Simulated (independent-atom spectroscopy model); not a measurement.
Calculated: specular X-ray reflectivity by Parratt recursion with Névot-Croce roughness and Henke factors; no beam divergence or background; θ is the grazing angle of incidence, not 2θ. Photon energy 10000 eV (λ = 1.2398 Å).

Problem. A film of LiF lies on GaN (density 6.15 g/cm³, roughness 0.3 nm). What thickness, density and surface roughness give this curve?

```
θ (°)  log₁₀ R
  0.1     0.00
 0.15     0.00
  0.2    -0.01
 0.25    -0.05
  0.3    -1.48
 0.35    -1.90
  0.4    -1.95
 0.45    -2.04
  0.5    -2.19
 0.55    -2.42
  0.6    -2.73
 0.65    -3.17
  0.7    -3.84
 0.75    -4.40
  0.8    -3.86
 0.85    -3.57
  0.9    -3.46
 0.95    -3.47
    1    -3.58
 1.05    -3.77
  1.1    -4.09
 1.15    -4.62
  1.2    -5.62
 1.25    -5.11
  1.3    -4.58
 1.35    -4.36
  1.4    -4.29
 1.45    -4.32
  1.5    -4.44
 1.55    -4.67
  1.6    -5.06
 1.65    -5.83
  1.7    -6.63
 1.75    -5.50
  1.8    -5.12
 1.85    -4.96
  1.9    -4.92
 1.95    -4.99
    2    -5.15
 2.05    -5.43
```

Solution. The curve was made with thickness 7.42 nm, density 2.27 g/cm³ and roughness 0.16 nm. In a fit the fringe spacing fixes the thickness, the fringe contrast the density (the film is lighter than the substrate, whose critical angle can dominate), and the decay at high angle the roughness. Three successive clear minima on this grid, from 0.75° to 1.7°, give λ/(2Δsin θ) ≈ 7.5 nm without a refraction correction.
